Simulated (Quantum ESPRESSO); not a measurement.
```
LiTaF6
1.0
    0.00000     3.93189     3.81510
    3.93189     0.00000     3.81510
    3.93189     3.93189     0.00000
Li Ta F
1 1 6
Direct
  0.50000   0.50000   0.50000
  0.00000   0.00000   0.00000
  0.75671   0.24329   0.24329
  0.24329   0.75671   0.75671
  0.24329   0.75671   0.24329
  0.75671   0.24329   0.75671
  0.25002   0.25002   0.74998
  0.74998   0.74998   0.25002
```
The cell was made here from a computed Materials Project entry: strained by -2 % along the cube axis and by +1 % across it, atoms relaxed (PBE without dispersion, pw.x of a modified build of Quantum ESPRESSO, symmetry kept). The parent is LiTaF6 in Fm-3m; whether this form has been observed was not checked. Stability against distortions was not tested. The run has no spin polarisation.

A lattice sum over point charges, one formal value an element (Li +1, Ta +5, F -1), with no Sternheimer factor, costs far less than a self-consistent run. Taken along the main axis of each site's self-consistent tensor, it gives:

```json
[
 {"site": "Ta (atom 2)", "V along that axis, point charges (a.u.)": "0.000"},
 {"site": "F1 (atoms 3, 4, 5, 6)", "V along that axis, point charges (a.u.)": "0.211"},
 {"site": "F2 (atoms 7, 8)", "V along that axis, point charges (a.u.)": "0.221"}
]
```

Task: How do the values of a PBE PAW density (pw.x of Quantum ESPRESSO, JTH datasets) with the all-electron reconstruction of Petrilli and co-workers compare?

Result: 
```json
[
 {"site": "Ta", "Vzz, PAW (a.u.)": "-0.091", "PAW over point charges": "–"},
 {"site": "F1", "Vzz, PAW (a.u.)": "0.539", "PAW over point charges": "2.5"},
 {"site": "F2", "Vzz, PAW (a.u.)": "0.539", "PAW over point charges": "2.4"}
]
```
  Cores are frozen. Against all-electron runs on small test molecules, this scheme's |Vzz| missed by −6 to +4 % (−29 % in KF) on F. Ta had no test against all-electron runs. Spin–orbit coupling is left out, a limit on Ta.
